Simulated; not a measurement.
Input file for the unnamed code:

Unnamed-code input:
```yaml
crystal:
  lattice:
    - [-1.65, 1.65, 1.65]
    - [1.65, -1.65, 1.65]
    - [1.65, 1.65, -1.65]
  atoms:
    - { symbol: Nb, position: [0.0, 0.0, 0.0] }
kpoints:
  mp_grid: { grid: [14, 14, 14] }
basis: { xc_grid: 2 }
hamiltonian:
  xc: pbesol
  pseudopotentials: { paw: { folder: ./paw }, kind: paw }
scf:
  occupations: { method: gaussian, width: 0.1 }
relax:
  f_tol: 0.02
  max_steps: 150
  cell: {}
output: { eigenvalues: true }
```

Output (shortened):

```
Relaxation: its limit of steps is 150 (relax.max_steps)
Pseudopotentials: kind: paw
Pseudopotential: Nb, paw, valence charge 13
Functional definition: PBEsol
Crystal: 1 atoms, lattice volume = 17.968 Å³
Basis set: ecut = 420 eV, 369 PW (Γ), exchange–correlation on 40×40×40 points (8 copies of the dense FFT grid, shifted against one another)
Bands: 11, of which v1, the nominal top of the filled ones, is band 7 counted from 1 (6 counted from 0)
Symmetry: 48 space group operations
Space group: Im-3m (ITA 229), of the structure as read, at distance tolerance 2.6e-5 Å
k-points: 104 of 2744
PAW frozen core: Nb, regenerated for the run's functional, and the local potential with it
Initial density: superposition of atomic densities (chi_scale 0.1, normalization cell)
Initial wavefunctions: pseudopotential atomic-orbital guess
Eigensolver: davidson
Functional: x = pbesol(κ = 0.804, μ = 0.12345679012345678), c = pbesol(β = 0.046)
SCF iter   1: F=—  HF=-4496.001022 eV  |F-HF|=—  |Δ(HF+E_count)|=         —  Δρ=8.15e-2  dr2=1.33e0  ethr=3.10e-3  ⟨swp⟩=5.0  Hψ=6139  notcnv=0
all-band conjugate gradients solve this SCF's bands
preconditioner: auto → none
SCF iter   2: F=—  HF=-4495.486699 eV  |F-HF|=—  |Δ(HF+E_count)|=   5.14e-1  Δρ=2.56e-2  dr2=5.04e-2  ethr=3.10e-3  ⟨swp⟩=2.4  Hψ=2985  notcnv=0  defer=33
SCF iter   3: F=—  HF=-4495.476781 eV  |F-HF|=—  |Δ(HF+E_count)|=   9.92e-3  Δρ=9.55e-3  dr2=5.98e-3  ethr=3.88e-4  ⟨swp⟩=1.0  Hψ=1116  notcnv=0  defer=33
SCF iter   4: F=—  HF=-4495.476007 eV  |F-HF|=—  |Δ(HF+E_count)|=   7.74e-4  Δρ=3.90e-4  dr2=8.63e-6  ethr=4.60e-5  ⟨swp⟩=1.3  Hψ=1276  notcnv=0  defer=33
SCF iter   5: F=—  HF=-4495.476025 eV  |F-HF|=—  |Δ(HF+E_count)|=   1.87e-5  Δρ=6.68e-5  dr2=1.61e-7  ethr=6.64e-8  ⟨swp⟩=2.0  Hψ=1635  notcnv=0  defer=33
SCF iter   6: F=-4495.476025 eV  HF=-4495.476025 eV  |F-HF|=1.91e-9  |Δ(HF+E_count)|=   2.04e-8  Δρ=7.62e-6  dr2=3.77e-9  ethr=7.69e-10  ⟨swp⟩=6.1  Hψ=4988  notcnv=0
SCF 1 converged in 6 iterations: F = -4495.476025 eV  dr2 = 3.77e-9
relax step   1: F+E_penalty+E_count = -4495.47602545 eV  Δ(F+E_penalty+E_count) = +0.000e0 eV  max|allowed force component| = 0.000e0 eV/Å  Δτ_max = 0.0000 Å  P = -4.238 GPa  Ω = 17.968 Å³  (6 SCF iters, dr2 threshold 1.00e-7 eV, accepted)
density extrapolation: transplant  |δρ|_rms = 5.704e-2 e/Å³  SAD shift = 8.260e-2 e/Å³
Crystal: 1 atoms, lattice volume = 16.518 Å³
Basis set: ecut = 420 eV, 321 PW (Γ), exchange–correlation on 40×40×40 points (8 copies of the dense FFT grid, shifted against one another)
Initial density: handed on by an earlier stage of this run
Initial wavefunctions: those handed on with the density
iter 1 solved again at ethr=4.28e-6 eV; its pass at ethr=3.10e-3 eV (dr2=5.57e-4 eV) is discarded
SCF iter   1: F=—  HF=-4495.446931 eV  |F-HF|=—  |Δ(HF+E_count)|=         —  Δρ=3.09e-3  dr2=7.09e-4  ethr=4.28e-6  ⟨swp⟩=1.9  Hψ=8910  notcnv=0
preconditioner: auto → none
SCF iter   2: F=—  HF=-4495.447163 eV  |F-HF|=—  |Δ(HF+E_count)|=   2.32e-4  Δρ=1.27e-3  dr2=8.63e-5  ethr=4.28e-6  ⟨swp⟩=2.9  Hψ=1812  notcnv=0
SCF iter   3: F=—  HF=-4495.447280 eV  |F-HF|=—  |Δ(HF+E_count)|=   1.17e-4  Δρ=2.84e-4  dr2=5.19e-6  ethr=6.64e-7  ⟨swp⟩=1.0  Hψ=1144  notcnv=0
SCF iter   4: F=-4495.447284 eV  HF=-4495.447284 eV  |F-HF|=2.80e-9  |Δ(HF+E_count)|=   4.13e-6  Δρ=2.31e-5  dr2=1.99e-8  ethr=7.69e-10  ⟨swp⟩=3.3  Hψ=4644  notcnv=0
SCF 2 converged in 4 iterations: F = -4495.447284 eV  dr2 = 1.99e-8
relax step   2: F+E_penalty+E_count = -4495.44728420 eV  Δ(F+E_penalty+E_count) = +2.874e-2 eV  max|allowed force component| = 0.000e0 eV/Å  Δτ_max = 0.0000 Å  P = +11.665 GPa  Ω = 16.518 Å³  energy of the carried Pulay correction = +1.197e-4 eV  (4 SCF iters, dr2 threshold 1.00e-7 eV, rejected (line search))
density extrapolation: transplant  |δρ|_rms = 5.763e-2 e/Å³  SAD shift = 6.036e-2 e/Å³
Crystal: 1 atoms, lattice volume = 17.558 Å³
iter 1 solved again at ethr=3.94e-6 eV; its pass at ethr=3.10e-3 eV (dr2=5.12e-4 eV) is discarded
SCF iter   1: F=—  HF=-4495.481855 eV  |F-HF|=—  |Δ(HF+E_count)|=         —  Δρ=2.28e-3  dr2=4.52e-4  ethr=3.94e-6  ⟨swp⟩=1.3  Hψ=8302  notcnv=0
preconditioner: auto → none
SCF iter   2: F=—  HF=-4495.481964 eV  |F-HF|=—  |Δ(HF+E_count)|=   1.09e-4  Δρ=8.99e-4  dr2=4.69e-5  ethr=3.48e-6  ⟨swp⟩=2.9  Hψ=1772  notcnv=0
SCF iter   3: F=—  HF=-4495.482028 eV  |F-HF|=—  |Δ(HF+E_count)|=   6.42e-5  Δρ=2.39e-4  dr2=3.77e-6  ethr=3.61e-7  ⟨swp⟩=1.0  Hψ=1144  notcnv=0
SCF iter   4: F=—  HF=-4495.482032 eV  |F-HF|=—  |Δ(HF+E_count)|=   4.26e-6  Δρ=1.71e-5  dr2=1.19e-8  ethr=2.90e-8  ⟨swp⟩=2.0  Hψ=1814  notcnv=0
SCF iter   5: F=—  HF=-4495.482032 eV  |F-HF|=—  |Δ(HF+E_count)|=   4.30e-7  Δρ=2.43e-6  dr2=3.33e-10  ethr=9.18e-11  ⟨swp⟩=2.3  Hψ=1810  notcnv=0
SCF iter   6: F=-4495.482032 eV  HF=-4495.482032 eV  |F-HF|=1.82e-12  |Δ(HF+E_count)|=  1.26e-10  Δρ=2.02e-7  dr2=3.78e-12  ethr=1.00e-12  ⟨swp⟩=5.1  Hψ=3871  notcnv=0
SCF 3 converged in 6 iterations: F = -4495.482032 eV  dr2 = 3.78e-12
relax step   3: F+E_penalty+E_count = -4495.48203204 eV  Δ(F+E_penalty+E_count) = -6.007e-3 eV  max|allowed force component| = 0.000e0 eV/Å  Δτ_max = 0.0000 Å  P = -0.351 GPa  Ω = 17.558 Å³  energy of the carried Pulay correction = +3.290e-5 eV  (6 SCF iters, accepted)
density extrapolation: transplant  |δρ|_rms = 5.724e-2 e/Å³  SAD shift = 1.898e-3 e/Å³
Crystal: 1 atoms, lattice volume = 17.523 Å³
iter 1 solved again at ethr=2.76e-9 eV; its pass at ethr=3.10e-3 eV (dr2=3.59e-7 eV) is discarded
SCF iter   1: F=—  HF=-4495.482073 eV  |F-HF|=—  |Δ(HF+E_count)|=         —  Δρ=7.16e-5  dr2=4.06e-7  ethr=2.76e-9  ⟨swp⟩=2.0  Hψ=7764  notcnv=0
preconditioner: auto → none
SCF iter   2: F=-4495.482073 eV  HF=-4495.482073 eV  |F-HF|=6.20e-8  |Δ(HF+E_count)|=   6.03e-7  Δρ=2.98e-5  dr2=5.21e-8  ethr=7.69e-10  ⟨swp⟩=2.7  Hψ=4113  notcnv=0
SCF 4 converged in 2 iterations: F = -4495.482073 eV  dr2 = 5.21e-8
relax step   4: F+E_penalty+E_count = -4495.48207323 eV  Δ(F+E_penalty+E_count) = -4.119e-5 eV  max|allowed force component| = 0.000e0 eV/Å  Δτ_max = 0.0000 Å  P = -0.006 GPa  Ω = 17.523 Å³  energy of the carried Pulay correction = +3.568e-5 eV  (2 SCF iters, dr2 threshold 1.00e-7 eV, accepted)
Crystal: 1 atoms, lattice volume = 17.523 Å³
Initial wavefunctions: pseudopotential atomic-orbital guess (no wavefunctions were taken with the density)
iter 1 solved again at ethr=1.04e-8 eV; its pass at ethr=3.10e-3 eV (dr2=1.35e-6 eV) is discarded
SCF iter   1: F=—  HF=-4495.482037 eV  |F-HF|=—  |Δ(HF+E_count)|=         —  Δρ=3.24e-5  dr2=6.77e-8  ethr=1.04e-8  ⟨swp⟩=3.0  Hψ=9869  notcnv=0
preconditioner: auto → none
SCF iter   2: F=—  HF=-4495.482037 eV  |F-HF|=—  |Δ(HF+E_count)|=   5.21e-7  Δρ=1.46e-5  dr2=1.33e-8  ethr=5.20e-10  ⟨swp⟩=1.0  Hψ=1147  notcnv=0
SCF iter   3: F=—  HF=-4495.482037 eV  |F-HF|=—  |Δ(HF+E_count)|=   1.43e-8  Δρ=1.38e-6  dr2=2.55e-10  ethr=1.02e-10  ⟨swp⟩=2.0  Hψ=1784  notcnv=0
SCF iter   4: F=-4495.482037 eV  HF=-4495.482037 eV  |F-HF|=5.46e-12  |Δ(HF+E_count)|=  2.18e-11  Δρ=3.57e-7  dr2=5.57e-12  ethr=1.00e-12  ⟨swp⟩=3.8  Hψ=4858  notcnv=0
SCF 5 converged in 4 iterations: F = -4495.482037 eV  dr2 = 5.57e-12
relax step   5: F+E_penalty+E_count = -4495.48203720 eV  Δ(F+E_penalty+E_count) = +3.604e-5 eV  max|allowed force component| = 0.000e0 eV/Å  Δτ_max = 0.0000 Å  P = -0.007 GPa  Ω = 17.523 Å³  stress off target by 7.33e-3 GPa  SCF on the basis re-selected at this cell (its energy is not comparable with the rows above)  (4 SCF iters)
basis re-selected at this cell: Δ(F+E_penalty+E_count) = +3.604e-5 eV, ΔP = -0.001 GPa vs the last step
SCF converged after 4 iterations
Stability not checked (too_few_readings)
Free energy (F): -4495.482037 eV
Harris-Foulkes:  -4495.482037 eV  (|F-HF|=5.46e-12)
Internal energy: -4495.474059 eV  (E = F + TS)
E sigma→0 (E₀):  -4495.478048 eV
Entropy (-TS):   -0.007979 eV (-7.979 meV/atom)
Fermi energy:    18.245360 eV
--- Per-component energies (eV) ---
  E_band       = -60.792193
  E_kinetic    = 374.403346
  E_local      = -632.007007  (includes V_loc(G=0)·N_el)
  E_nonlocal   = 96.807814
  E_hartree    = 209.921307
  E_xc         = -165.096564
  E_vxc        = -200.708483  (∫ρ·V_xc dr)
  E_paw        = -3026.569750  (= ΣΔE_a)
  E_vpaw       = -119.130502  (= ΣTr[D̂ρ^β])
  E_aug_tail   = 0.000040  (compensation charges beyond the density's cutoff)
  E_ewald      = -1353.121954
  E_core_change = 0.188710  (= ΣΔE_core)
  E_smearing   = -0.007979  (= −TS)
  E_closure    = 0.000000  (closes the sum)
  Σ components = -4495.482037   (vs F -4495.482037, Δ=0.00e0)
  [band-id]    e_kinetic+e_local+e_nonlocal+2·e_hartree+e_vxc+e_vpaw+e_augmentation_tail = -60.792178   (vs E_band -60.792193, Δ=1.46e-5)
--- Forces (eV/Å), atoms counted from 1 ---
  atom   1  Nb     0.00000000     0.00000000     0.00000000
  max |Σ_I F_I| component: 0.0 eV/Å
--- Stress (GPa, compression-positive) ---
       -0.007333       0.000000       0.000000
        0.000000      -0.007333       0.000000
        0.000000       0.000000      -0.007333
  P = ⅓ Tr σ = -0.0073 GPa (-0.073 kbar)
  The stress holds the Pulay correction. Without it, at fixed plane waves, as pw.x and ABINIT print it: P = -0.0207 GPa
  The stress includes an estimate of the error left by incomplete SCF convergence (largest component  0.0000 GPa; it does not cover the PAW one-centre terms).
--- Band table (eV; the first three rows and the last of 104) ---
  k-point 0: bands = ["-35.9855", "-11.2507", "-11.2507", "-11.2507", "12.2438", "18.5806", "18.5806", "18.5806", "21.5828", "21.5828", "32.4232"]
  k-point 1: bands = ["-35.9721", "-11.3308", "-11.2748", "-11.2514", "12.4609", "18.4453", "18.5471", "18.7905", "21.3765", "21.5830", "32.6027"]
  k-point 2: bands = ["-35.9343", "-11.5511", "-11.3420", "-11.2535", "13.0595", "18.0908", "18.3932", "19.4072", "21.0357", "21.6013", "32.9787"]
  k-point 103: bands = ["-35.5144", "-12.2669", "-12.2669", "-12.2669", "14.3260", "14.3260", "24.0553", "24.0553", "24.0553", "27.5052", "27.5052"]
  band table: 11 of 11 bands, residual norms ≤ 1.0e-3 eV
--- Relaxed structure (4 steps of the walk, 3 accepted, 1 SCFs on fresh bases) ---
  F+E_penalty+E_count = -4495.48203720 eV   max|allowed force component| = 0.000e0 eV/Å   (the final SCF, on the basis selected at the relaxed cell)
to start a new deck from the relaxed geometry:
  cell:  # Å, volume = 17.5232 Å³
    - [-1.6362568905256378, 1.6362568905256378, 1.6362568905256378]
    - [1.6362568905256378, -1.6362568905256378, 1.6362568905256378]
    - [1.6362568905256378, 1.6362568905256378, -1.6362568905256378]
  atoms:
    - { symbol: Nb, position: [0.0, 0.0, 0.0] }
```

Cost: around 6 core-seconds (rough) on shared cores.

The cell was relaxed with PBEsol under the symmetry of its start. The run is not spin-polarised. Spin–orbit coupling is left out wherever it is not named.

Potentials: the earlier of the program's two PAW sets. The files were generated under PBE; for other functionals the program regenerates the frozen cores, and for LDA and PBEsol the local potential too.

The unnamed code is a plane-wave DFT program.
